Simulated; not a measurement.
A starting guess for Yb:

```
CELL_PARAMETERS angstrom
      0.00000     2.74500     2.74500
      2.74500     0.00000     2.74500
      2.74500     2.74500     0.00000
ATOMIC_POSITIONS crystal
  Yb 0.00000 0.00000 0.00000
```

Spin-polarised; directions of the starting spins, atom by atom: ↑.

What pressure does plane-wave PAW LDA find here?

-4.5 GPa.

Cell and atoms are relaxed under the start's symmetry. What changes?

The volume shrinks by 28.4 % and the energy changes by -210 meV/atom; space group Fm-3m. Structure at the end of this first relaxation, on a coarse k-mesh:
```
CELL_PARAMETERS angstrom
      0.00000     2.45597     2.45597
      2.45597     0.00000     2.45597
      2.45597     2.45597     0.00000
ATOMIC_POSITIONS crystal
  Yb 0.00000 0.00000 0.00000
```

The LDA relaxation kept the symmetry of its start. The workflow began spin-polarised and lost its moments. The 4f shell is in the valence. No Hubbard U is applied. Scalar-relativistic: spin–orbit coupling is off unless named, which matters more the heavier the elements.

Potentials: the earlier of the program's two PAW sets. The files were generated under PBE; for other functionals the program regenerates the frozen cores, and for LDA and PBEsol the local potential too.
